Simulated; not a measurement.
NiSb$_{2}$Se$_{4}$:
```xyz
7
Lattice="3.9131 0.0000 0.0000 -1.9565 3.3888 0.0000 0.0000 0.0000 46.0000" Properties=species:S:1:pos:R:3 pbc="T T F"
Se     0.0000     0.0000    27.8036
Sb     1.9565     1.1296    19.7632
Se     1.9565     1.1296    24.2745
Sb     0.0000     2.2592    26.2368
Se     0.0000     2.2592    21.7255
Ni     0.0000     0.0000    23.0000
Se     0.0000     0.0000    18.1964
```
The run is spin-polarised, in the one order tried: ferromagnetic.
The layer is periodic in x and y and isolated along z.

Relaxed with r²SCAN+D4.

**Question.** All from r²SCAN+D4 (plane waves, PAW), unless another level is named. Give the net moment.

**Answer.** 0.29 μB per atom.

**Question.** Predict the Bader charges.

**Answer.** Se -0.73 to -0.61, Sb +1.01, Ni +0.67 e.

Space group P-3m1 (MnBi2Te4-type). The layer was typed in or built on a layer type; whether it exists free-standing was not checked. The r²SCAN+D4 relaxation kept the symmetry of its start; its stability against distortions is not shown here. Magnetic state: ferromagnetic, the only order run, not a proven ground state. The cell computed holds one magnetic atom, so no antiferromagnetic order was within reach. Other orbital occupations within this spin state were not tried. No Hubbard U is applied. Scalar-relativistic: spin–orbit coupling is off unless named, which matters more the heavier the elements.

Potentials: the later of the program's two PAW sets.
